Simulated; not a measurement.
Input:

ZrSi2 (C49 type, space group Cmcm)

```xyz
6
Lattice="1.8522 -7.3961 0.0000 1.8522 7.3961 0.0000 0.0000 0.0000 3.6789" Properties=species:S:1:pos:R:3 pbc="T T T"
Si     1.8522    -6.6098     2.7592
Si     1.8522     6.6098     0.9197
Si     1.8522     3.7012     2.7592
Si     1.8522    -3.7012     0.9197
Zr     1.8522    -1.5587     2.7592
Zr     1.8522     1.5587     0.9197
```

Equation-of-state scan: isotropic scaling of the cell above, V₀ being its volume. The atoms relax within the cell's symmetry.

All values below come from PBE (plane waves to 420 eV, PAW, scalar-relativistic). k mesh 13×13×13 (Γ-centred), Fermi-Dirac smearing 0.05 eV. The energy includes the smearing's −TS. Stress and pressure are positive under compression. With the shape held, the modulus is that of even scaling; a crystal free to change shape is softer. Relaxed ZrSi2 has the space group of a phase filed in the COD or a table of measured cells, and wasn't matched to it further. ZrSi2 is run without spin polarisation. ZrSi2 was relaxed with its symmetry unable to fall. The zero of ΔE is the relaxed starting cell.

The scan covers V/V₀ from 0.840 to 1.160 in 11 points.

Problem. What pressure does the cell carry at V/V₀ = 0.840?

Solution. 32.1 GPa.

Problem. What is ΔE at V/V₀ = 1.160?

Solution. 132 meV/atom.

Problem. What is ΔE at V/V₀ = 0.840?

Solution. 232 meV/atom.

(Under strain, the slope of the energy per volume gives the stress and its curvature an elastic modulus.)
